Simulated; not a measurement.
RbH (rock salt)

```cif
data_HRb
_chemical_formula_sum 'Rb1 H1'
_space_group_name_H-M_alt 'P 1'
_space_group_IT_number 1
_cell_length_a 4.24699
_cell_length_b 4.24699
_cell_length_c 4.24699
_cell_angle_alpha 60.000
_cell_angle_beta 60.000
_cell_angle_gamma 60.000
loop_
_space_group_symop_operation_xyz
  'x, y, z'
loop_
_atom_site_label
_atom_site_type_symbol
_atom_site_fract_x
_atom_site_fract_y
_atom_site_fract_z
_atom_site_occupancy
Rb1 Rb 0.50000 0.50000 0.50000 1
H1 H 0.00000 0.00000 0.00000 1
```

E(V) scan at fixed shape, V₀ the volume above. Symmetry pins the atoms to their sites.

Level of theory: r2SCAN (plane waves to 500 eV, PAW, scalar-relativistic). k mesh 10×10×10 (Γ-centred), Fermi-Dirac smearing 0.05 eV. Energies are smeared free energies. RbH was relaxed with its symmetry unable to fall. ΔE is measured from the relaxed starting cell.

```json
[
 {"V (Å³/atom)": "22.750", "ΔE (meV/atom)": "34.2"},
 {"V (Å³/atom)": "23.616", "ΔE (meV/atom)": "20.6"},
 {"V (Å³/atom)": "24.483", "ΔE (meV/atom)": "10.9"},
 {"V (Å³/atom)": "25.350", "ΔE (meV/atom)": "4.5"},
 {"V (Å³/atom)": "26.216", "ΔE (meV/atom)": "1.0"},
 {"V (Å³/atom)": "27.083", "ΔE (meV/atom)": "0.0"},
 {"V (Å³/atom)": "27.950", "ΔE (meV/atom)": "1.0"},
 {"V (Å³/atom)": "28.816", "ΔE (meV/atom)": "3.9"},
 {"V (Å³/atom)": "29.683", "ΔE (meV/atom)": "8.2"},
 {"V (Å³/atom)": "30.550", "ΔE (meV/atom)": "13.9"},
 {"V (Å³/atom)": "31.416", "ΔE (meV/atom)": "20.7"}
]
```

Question: What is the fitted pressure derivative B₀′?

Answer: 3.8.

Question: What bulk modulus B₀ follows from a third-order Birch-Murnaghan fit?

Answer: 12.1 GPa. Check by three points about V = 27.083 Å³/atom, step 0.867: d²E/dV² ≈ (1.0 − 2·0.0 + 1.0) meV / 0.867² = 0.00266 eV/Å⁶, and V·d²E/dV² × 160.2 = 11.6 GPa.

(Under strain, the slope of the energy per volume gives the stress and its curvature an elastic modulus.)
